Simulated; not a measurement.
# GdBRh3, a strained cell with displaced atoms

```
Rh B Gd
1.0
     8.32360    0.00108    0.03181
     0.00054    4.20743    0.02362
     0.01591    0.02362    4.19143
Rh B Gd
6 2 2
Direct
  0.03507 0.49385 0.52497
  0.49436 0.46912 0.52580
  0.23182 0.00554 0.49770
  0.74752 0.98811 0.53840
  0.25047 0.47333 0.01474
  0.73706 0.56485 0.04286
  0.26495 0.45953 0.51472
  0.75782 0.48191 0.48554
  0.01534 0.01918 0.98047
  0.49255 0.96468 0.02593
```

Level: PBE, collinear spin; 420 eV; 2×4×4 (shifted by 0.5, 0.5, 0 steps) mesh; fermi-dirac occupations (width 0.0807 eV); the program, fixed geometry.

Magnetic state (reached from a saved solution, and it need not be the lowest): Gd9 down, Gd10 up.

Task: Is it stable against the elements?

Result: -0.54 eV an atom against the elements' usual phases (free molecules for gases, crystals otherwise, with no correction for O₂ or N₂), so it is bound against them; other compounds may still compete. Relaxing would lower it.

Task: Which atom feels the largest force, and which way?

Result: The largest is on Rh1: 4.85 eV/Å, components (-4.68, 1.04, -0.72). It makes 167° with the line to a nearest neighbour, B7 at 1.92 Å, pointing away from it.

Task: Is the cell too large or too small?

Result: The pressure is 12.0 GPa (compression positive), so with the atoms held at these fractions the cell would first expand; the forces are large, so a full relaxation may end otherwise. The principal stresses 8.7, 12.2, 15.2 GPa differ, so its shape would change too.

Task: What happens at the Fermi level?

Result: It is a metal, with about 7.1 states/eV a cell as the mean within 0.25 eV of the Fermi level, mostly Rh d (85 %).

Task: Which element gives electrons and which takes them?

Result: Bader charges in e: Gd +1.44 to +1.47, B -0.01 to +0.18, Rh -0.56 to -0.44. In the mean Gd gives up most and Rh takes most.

Origin: a strained cell with displaced atoms, so it need not be a known compound. Caveats: the k mesh is coarse if the cell is a metal; atoms or cell far from equilibrium; f shells without a U or exact exchange are poorly placed.

Run time: the run behind this (10 atoms in its input) needed 1.7 min of wall time on 2 threads (processor not recorded). The command was `dft run input.yaml --threads 2 --pin off --max-ram 5120MiB --backend cpu --events-out ev --progress --plain --runs-dir out`. The program was a development build.
